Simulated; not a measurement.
Input deck for the program, then the block of the output on the nuclei.

The cell is a Materials Project structure (computed, not necessarily an observed phase).

```yaml
crystal:
  lattice:
    - [8.56816983, 0.0, 0.0]
    - [0.0, 8.56816983, 0.0]
    - [0.0, 0.0, 8.56816983]
  atoms:
    - { symbol: Sr, position: [0.5, 0.5, 0.5] }
    - { symbol: Sr, position: [0.0, 0.0, 0.0] }
    - { symbol: Sr, position: [0.0, 0.0, 0.5] }
    - { symbol: Sr, position: [0.0, 0.5, 0.0] }
    - { symbol: Sr, position: [0.5, 0.0, 0.0] }
    - { symbol: Sr, position: [0.5, 0.5, 0.0] }
    - { symbol: Sr, position: [0.5, 0.0, 0.5] }
    - { symbol: Sr, position: [0.0, 0.5, 0.5] }
    - { symbol: La, position: [0.75, 0.75, 0.75] }
    - { symbol: La, position: [0.75, 0.25, 0.25] }
    - { symbol: La, position: [0.25, 0.75, 0.25] }
    - { symbol: La, position: [0.25, 0.25, 0.75] }
    - { symbol: Nb, position: [0.25, 0.25, 0.25] }
    - { symbol: Nb, position: [0.25, 0.75, 0.75] }
    - { symbol: Nb, position: [0.75, 0.25, 0.75] }
    - { symbol: Nb, position: [0.75, 0.75, 0.25] }
    - { symbol: O, position: [0.21169633, 0.2979014, 0.47861856] }
    - { symbol: O, position: [0.21169633, 0.7020986, 0.52138144] }
    - { symbol: O, position: [0.78830367, 0.2979014, 0.52138144] }
    - { symbol: O, position: [0.78830367, 0.7020986, 0.47861856] }
    - { symbol: O, position: [0.2979014, 0.47861856, 0.21169633] }
    - { symbol: O, position: [0.7020986, 0.52138144, 0.21169633] }
    - { symbol: O, position: [0.2979014, 0.52138144, 0.78830367] }
    - { symbol: O, position: [0.7020986, 0.47861856, 0.78830367] }
    - { symbol: O, position: [0.47861856, 0.21169633, 0.2979014] }
    - { symbol: O, position: [0.52138144, 0.21169633, 0.7020986] }
    - { symbol: O, position: [0.52138144, 0.78830367, 0.2979014] }
    - { symbol: O, position: [0.47861856, 0.78830367, 0.7020986] }
    - { symbol: O, position: [0.28830367, 0.2020986, 0.02138144] }
    - { symbol: O, position: [0.28830367, 0.7979014, 0.97861856] }
    - { symbol: O, position: [0.71169633, 0.2020986, 0.97861856] }
    - { symbol: O, position: [0.71169633, 0.7979014, 0.02138144] }
    - { symbol: O, position: [0.2020986, 0.02138144, 0.28830367] }
    - { symbol: O, position: [0.7979014, 0.97861856, 0.28830367] }
    - { symbol: O, position: [0.2020986, 0.97861856, 0.71169633] }
    - { symbol: O, position: [0.7979014, 0.02138144, 0.71169633] }
    - { symbol: O, position: [0.02138144, 0.28830367, 0.2020986] }
    - { symbol: O, position: [0.97861856, 0.28830367, 0.7979014] }
    - { symbol: O, position: [0.97861856, 0.71169633, 0.2020986] }
    - { symbol: O, position: [0.02138144, 0.71169633, 0.7979014] }
kpoints:
  mp_grid: { grid: [3, 3, 3] }
scf:
  occupations: { method: fermi_dirac, width: 0.02 }
hamiltonian:
  xc: r2scan
  pseudopotentials: { kind: paw }
output:
  forces: true
  stress: true
  populations: true
  efg:
    quadrupole_moments_barn: { Sr: 0.305, La: 0.206, Nb: -0.32, O: -0.02558 }
    contact_densities: true
```

```sh
dft run input.yaml --threads 1 --pin off --max-ram 2560MiB --backend cpu --events-out ev --progress --plain --runs-dir out
```

Of the output, the block on the nuclei alone is shown; the set-up, the SCF iterations, energies, forces and stress are cut. One atom of each set with nearly equal values is shown.

```
--- PAW observables at the nuclei: V_zz in 10²¹ V/m², potentials from the cell's mean, atoms counted from 1 ---
  atom   1  Sr V_zz =    -0.000000   η = 0.0000   by run symmetry: forbidden   C_q = -0.0000 MHz
            electrostatic potential = -5509.582642 V   contact ρ = 400753.141012 e/Å³
  atom   3  Sr V_zz =   +14.959744   η = 0.0549   by run symmetry: allowed   C_q = +110.3261 MHz
            electrostatic potential = -5510.904813 V   contact ρ = 400755.811596 e/Å³
  atom   9  La V_zz =    -1.787751   η = 0.0000   by run symmetry: allowed   C_q = -8.9049 MHz
            electrostatic potential = -9875.027370 V   contact ρ = 2245808.485017 e/Å³
  atom  13  Nb V_zz =    -0.355811   η = 0.0000   by run symmetry: allowed   C_q = +2.7531 MHz
            electrostatic potential = -6133.353853 V   contact ρ = 540545.004956 e/Å³
  atom  17  O  V_zz =    +1.647665   η = 0.7064   by run symmetry: allowed   C_q = -1.0191 MHz
            electrostatic potential = -626.064941 V   contact ρ = 2152.565824 e/Å³
```

The largest force is 0.5 eV/Å, so the atoms aren't at the calculated equilibrium and relaxing them would move these values. Without spin–orbit coupling (the program notes it for La, Nb and Sr) the gradients can shift by some per cent, and by up to a factor of two, as the program warns.

Cost: a run of the calculation behind this (40 atoms in its input) took 2.2 min of wall time on one thread of Arm Neoverse V1. The host was shared with other jobs. The program was a development build.
